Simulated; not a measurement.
According to plane-wave PAW PBEsol, AlB2 in the hexagonal phase (P6/mmm; Al on 1a, B on 2d) relaxes to a = 2.998 Å, c = 3.263 Å. Against the elements it lies at -6.6 kJ/mol-atom, with no fitted shifts.

Electronic character: metallic (no gap).

An equation-of-state fit gives a bulk modulus of 183 GPa. The relaxed-ion elastic constants in GPa are C11 = 572, C12 = 97.9, C13 = 6.2, C33 = 396, C44 = 45.3. The elastic constants imply a Debye temperature near 1010 K. The highest mode at Γ lies at 982 cm^-1.

Symmetry was held in the PBEsol relaxation. As this level gives no gap, shear constants depend on the k-mesh and smearing (Fermi–Dirac, 0.1 eV here). As this level gives no gap, phonon frequencies hold no LO–TO term and depend on the k-mesh and smearing (Fermi–Dirac, 0.1 eV here). The references are the lowest solids computed at this level, not always the standard phases.

Potentials: the earlier of the program's two PAW sets. The files were generated under PBE; for other functionals the program regenerates the frozen cores, and for LDA and PBEsol the local potential too.
